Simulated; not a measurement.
AlRu:
```cif
data_AlRu
_chemical_formula_sum 'Al1 Ru1'
_space_group_name_H-M_alt 'Pm-3m'
_space_group_IT_number 221
_space_group_name_Hall '-P 4 2 3'
_cell_length_a 2.97618
_cell_length_b 2.97618
_cell_length_c 2.97618
_cell_angle_alpha 90.000
_cell_angle_beta 90.000
_cell_angle_gamma 90.000
loop_
_atom_site_label
_atom_site_type_symbol
_atom_site_symmetry_multiplicity
_atom_site_Wyckoff_symbol
_atom_site_fract_x
_atom_site_fract_y
_atom_site_fract_z
_atom_site_occupancy
Al1 Al 1 a 0.00000 0.00000 0.00000 1
Ru1 Ru 1 b 0.50000 0.50000 0.50000 1
```

Relaxed with PBEsol.

Problem. Decompose the optical modes at the zone centre into irreducible representations, and say which are infrared and Raman allowed.

Solution. Point group m-3m: Γ_opt = T1u. Infrared: T1u. Raman: none.

Problem. Assign frequencies (DFPT, plane-wave PAW PBEsol).

Solution. T1u 321 cm⁻¹.

The PBEsol relaxation kept the symmetry of its start; of distortions, only those at the zone centre were tested. No spin polarisation was allowed. As this level gives no gap, phonon frequencies hold no LO–TO term and depend on the k-mesh and smearing (Fermi–Dirac, 0.1 eV here).

Potentials: the earlier of the program's two PAW sets. The files were generated under PBE; for other functionals the program regenerates the frozen cores, and for LDA and PBEsol the local potential too.
